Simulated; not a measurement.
Here is the system:

B2O3:
Space group P3₁21 (No. 152); a = b = 4.343 Å, c = 8.389 Å, α = β = 90.00°, γ = 120.00°

```
atom  site  symmetry       x       y       z
----  ----  --------  ------  ------  ------
B       6c         1  0.3974  0.1677  0.1087
O       6c         1  0.1437  0.5457  0.4620
O       3a       .2.  0.1598  0.1598  0.0000
```

This is the r²SCAN-relaxed structure.

All from the unnamed program at the r²SCAN level (PAW), unless another level is named. Predict the static dielectric constant ε0 (ions relaxed, cell fixed).

4.94 (xx = yy), 4.76 (zz).

Predict the Born charges (a third of the trace).

B +2.47, O -1.65 to -1.64 e.

Predict the electronic dielectric constant ε∞ (DFPT).

2.71 (xx = yy), 2.65 (zz).

Space group P3_121. The first step of the workflow began from a Materials Project structure, measured or hypothetical; the Crystallography Open Database files this formula in space group No. 152, but the cells were not matched. Its standing as an ambient phase is unchecked. The cell was relaxed with r²SCAN under the symmetry of its start; phonons on a q-mesh show no instability.

Potentials: the earlier of the program's two PAW sets. The files were generated under PBE; for other functionals the program regenerates the frozen cores, and for LDA and PBEsol the local potential too.
